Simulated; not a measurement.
MgI2:
Space group P-3m1 (No. 164); a = 4.1650 Å, b = 4.1650 Å, c = 6.9706 Å, α = 90.00°, β = 90.00°, γ = 120.00°

| atom | site | symmetry | x | y | z |
|---|---|---|---|---|---|
| Mg | 1a | -3m. | 0.0000 | 0.0000 | 0.0000 |
| I | 2d | 3m. | 0.3333 | 0.6667 | 0.2391 |

Relaxed with r²SCAN+D4.

Problem. Decompose the optical modes at the zone centre into irreducible representations, and say which are infrared and Raman allowed.

Solution. Point group -3m: Γ_opt = A1g + A2u + Eg + Eu. Infrared: A2u, Eu. Raman: A1g, Eg.

Problem. Assign frequencies (DFPT, plane-wave PAW r²SCAN+D4; without the LO–TO term).

Solution. Eg 65, A1g 111, Eu 172, A2u 263 cm⁻¹.

The r²SCAN+D4 relaxation kept the symmetry of its start; phonons on a q-mesh show no instability. Scalar-relativistic: spin–orbit coupling is off unless named, which matters more the heavier the elements.

Potentials: the later of the program's two PAW sets.
